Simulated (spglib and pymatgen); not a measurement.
Space group P3m1 (No. 156); a = b = 3.8104 Å, c = 87.1303 Å, α = β = 90.00°, γ = 120.00°

```json
[
 {"atom": "Zn", "site": "1a", "symmetry": "3m.", "x": "0.0000", "y": "0.0000", "z": "0.0714"},
 {"atom": "Zn", "site": "1b", "symmetry": "3m.", "x": "0.3333", "y": "0.6667", "z": "0.9285"},
 {"atom": "Zn", "site": "1b", "symmetry": "3m.", "x": "0.3333", "y": "0.6667", "z": "0.3214"},
 {"atom": "Zn", "site": "1b", "symmetry": "3m.", "x": "0.3333", "y": "0.6667", "z": "0.2143"},
 {"atom": "Zn", "site": "1c", "symmetry": "3m.", "x": "0.6667", "y": "0.3333", "z": "0.1429"},
 {"atom": "Zn", "site": "1c", "symmetry": "3m.", "x": "0.6667", "y": "0.3333", "z": "0.3571"},
 {"atom": "Zn", "site": "1a", "symmetry": "3m.", "x": "0.0000", "y": "0.0000", "z": "0.3929"},
 {"atom": "Zn", "site": "1c", "symmetry": "3m.", "x": "0.6667", "y": "0.3333", "z": "0.4643"},
 {"atom": "Zn", "site": "1b", "symmetry": "3m.", "x": "0.3333", "y": "0.6667", "z": "0.6429"},
 {"atom": "Zn", "site": "1c", "symmetry": "3m.", "x": "0.6667", "y": "0.3333", "z": "0.5715"},
 {"atom": "Zn", "site": "1c", "symmetry": "3m.", "x": "0.6667", "y": "0.3333", "z": "0.7857"},
 {"atom": "Zn", "site": "1b", "symmetry": "3m.", "x": "0.3333", "y": "0.6667", "z": "0.5357"},
 {"atom": "Zn", "site": "1a", "symmetry": "3m.", "x": "0.0000", "y": "0.0000", "z": "0.9643"},
 {"atom": "Zn", "site": "1c", "symmetry": "3m.", "x": "0.6667", "y": "0.3333", "z": "0.8929"},
 {"atom": "Zn", "site": "1a", "symmetry": "3m.", "x": "0.0000", "y": "0.0000", "z": "0.2857"},
 {"atom": "Zn", "site": "1a", "symmetry": "3m.", "x": "0.0000", "y": "0.0000", "z": "0.6071"},
 {"atom": "Zn", "site": "1c", "symmetry": "3m.", "x": "0.6667", "y": "0.3333", "z": "0.6785"},
 {"atom": "Zn", "site": "1a", "symmetry": "3m.", "x": "0.0000", "y": "0.0000", "z": "0.7143"},
 {"atom": "Zn", "site": "1a", "symmetry": "3m.", "x": "0.0000", "y": "0.0000", "z": "0.8214"},
 {"atom": "Zn", "site": "1b", "symmetry": "3m.", "x": "0.3333", "y": "0.6667", "z": "0.1071"},
 {"atom": "Zn", "site": "1c", "symmetry": "3m.", "x": "0.6667", "y": "0.3333", "z": "0.0357"},
 {"atom": "Zn", "site": "1a", "symmetry": "3m.", "x": "0.0000", "y": "0.0000", "z": "0.1785"},
 {"atom": "Zn", "site": "1b", "symmetry": "3m.", "x": "0.3333", "y": "0.6667", "z": "0.0000"},
 {"atom": "Zn", "site": "1a", "symmetry": "3m.", "x": "0.0000", "y": "0.0000", "z": "0.5000"},
 {"atom": "Zn", "site": "1b", "symmetry": "3m.", "x": "0.3333", "y": "0.6667", "z": "0.8571"},
 {"atom": "Zn", "site": "1b", "symmetry": "3m.", "x": "0.3333", "y": "0.6667", "z": "0.4285"},
 {"atom": "Zn", "site": "1c", "symmetry": "3m.", "x": "0.6667", "y": "0.3333", "z": "0.2500"},
 {"atom": "Zn", "site": "1b", "symmetry": "3m.", "x": "0.3333", "y": "0.6667", "z": "0.7500"},
 {"atom": "S", "site": "1a", "symmetry": "3m.", "x": "0.0000", "y": "0.0000", "z": "0.2054"},
 {"atom": "S", "site": "1b", "symmetry": "3m.", "x": "0.3333", "y": "0.6667", "z": "0.3482"},
 {"atom": "S", "site": "1c", "symmetry": "3m.", "x": "0.6667", "y": "0.3333", "z": "0.8125"},
 {"atom": "S", "site": "1c", "symmetry": "3m.", "x": "0.6667", "y": "0.3333", "z": "0.7054"},
 {"atom": "S", "site": "1b", "symmetry": "3m.", "x": "0.3333", "y": "0.6667", "z": "0.4553"},
 {"atom": "S", "site": "1a", "symmetry": "3m.", "x": "0.0000", "y": "0.0000", "z": "0.6339"},
 {"atom": "S", "site": "1b", "symmetry": "3m.", "x": "0.3333", "y": "0.6667", "z": "0.0268"},
 {"atom": "S", "site": "1a", "symmetry": "3m.", "x": "0.0000", "y": "0.0000", "z": "0.8482"},
 {"atom": "S", "site": "1a", "symmetry": "3m.", "x": "0.0000", "y": "0.0000", "z": "0.4196"},
 {"atom": "S", "site": "1a", "symmetry": "3m.", "x": "0.0000", "y": "0.0000", "z": "0.5268"},
 {"atom": "S", "site": "1a", "symmetry": "3m.", "x": "0.0000", "y": "0.0000", "z": "0.0982"},
 {"atom": "S", "site": "1b", "symmetry": "3m.", "x": "0.3333", "y": "0.6667", "z": "0.1339"},
 {"atom": "S", "site": "1a", "symmetry": "3m.", "x": "0.0000", "y": "0.0000", "z": "0.3125"},
 {"atom": "S", "site": "1c", "symmetry": "3m.", "x": "0.6667", "y": "0.3333", "z": "0.1696"},
 {"atom": "S", "site": "1b", "symmetry": "3m.", "x": "0.3333", "y": "0.6667", "z": "0.6696"},
 {"atom": "S", "site": "1b", "symmetry": "3m.", "x": "0.3333", "y": "0.6667", "z": "0.7768"},
 {"atom": "S", "site": "1c", "symmetry": "3m.", "x": "0.6667", "y": "0.3333", "z": "0.5982"},
 {"atom": "S", "site": "1b", "symmetry": "3m.", "x": "0.3333", "y": "0.6667", "z": "0.8839"},
 {"atom": "S", "site": "1b", "symmetry": "3m.", "x": "0.3333", "y": "0.6667", "z": "0.2411"},
 {"atom": "S", "site": "1b", "symmetry": "3m.", "x": "0.3333", "y": "0.6667", "z": "0.9553"},
 {"atom": "S", "site": "1a", "symmetry": "3m.", "x": "0.0000", "y": "0.0000", "z": "0.9911"},
 {"atom": "S", "site": "1c", "symmetry": "3m.", "x": "0.6667", "y": "0.3333", "z": "0.9196"},
 {"atom": "S", "site": "1a", "symmetry": "3m.", "x": "0.0000", "y": "0.0000", "z": "0.7411"},
 {"atom": "S", "site": "1c", "symmetry": "3m.", "x": "0.6667", "y": "0.3333", "z": "0.3839"},
 {"atom": "S", "site": "1c", "symmetry": "3m.", "x": "0.6667", "y": "0.3333", "z": "0.2768"},
 {"atom": "S", "site": "1c", "symmetry": "3m.", "x": "0.6667", "y": "0.3333", "z": "0.0625"},
 {"atom": "S", "site": "1c", "symmetry": "3m.", "x": "0.6667", "y": "0.3333", "z": "0.4911"},
 {"atom": "S", "site": "1b", "symmetry": "3m.", "x": "0.3333", "y": "0.6667", "z": "0.5625"}
]
```

### Question
Compute the powder pattern for neutron radiation (λ = 1.5401 Å).

### Answer
Simulated powder pattern, neutron, λ = 1.5401 Å (kinematic, ideal powder, no thermal factors, coherent scattering alone; the 30 strongest lines at most, above 1 %, up to 2θ = 90°):

```tsv
2θ (°)	I/Imax (%)	hkl
28.55	89	(0 1 -1 9)+(1 0 -1 9)
28.65	47	(0 0 0 28)
28.90	28	(0 1 -1 10)+(1 0 -1 10)
29.29	5.6	(0 1 -1 11)+(1 0 -1 11)
32.81	4.9	(1 0 -1 18)+(0 1 -1 18)
33.42	13	(1 0 -1 19)+(0 1 -1 19)
47.37	61	(0 1 -1 37)+(1 0 -1 37)
47.68	100	(1 1 -2 0)
48.28	22	(0 1 -1 38)+(1 0 -1 38)
49.20	5.0	(0 1 -1 39)+(1 0 -1 39)
55.91	11	(1 0 -1 46)+(0 1 -1 46)
56.52	26	(2 0 -2 9)+(0 2 -2 9)
56.58	84	(1 1 -2 28)
56.72	8.5	(2 0 -2 10)+(0 2 -2 10)
56.91	24	(1 0 -1 47)+(0 1 -1 47)
69.48	34	(2 0 -2 37)+(0 2 -2 37)
70.20	12	(2 0 -2 38)+(0 2 -2 38)
76.48	7.0	(0 2 -2 46)+(2 1 -3 5)
76.64	16	(0 1 -1 65)+(1 0 -1 65)
77.00	34	(1 2 -3 9)+(2 1 -3 9)
77.17	11	(1 2 -3 10)+(2 1 -3 10)
77.33	16	(0 2 -2 47)+(2 0 -2 47)
77.84	6.5	(0 1 -1 66)+(1 0 -1 66)
79.43	11	(1 1 -2 56)
79.56	6.4	(2 1 -3 19)+(1 2 -3 19)
87.96	9.6	(1 0 -1 74)+(0 1 -1 74)
88.64	52	(1 2 -3 37)+(2 1 -3 37)
88.86	43	(3 0 -3 0)
89.29	26	(1 0 -1 75)+(0 1 -1 75)
89.31	19	(1 2 -3 38)+(2 1 -3 38)
```

Structure: Materials Project mp-555079, relaxed with DFT. By spglib and pymatgen, symprec 0.01 Å.
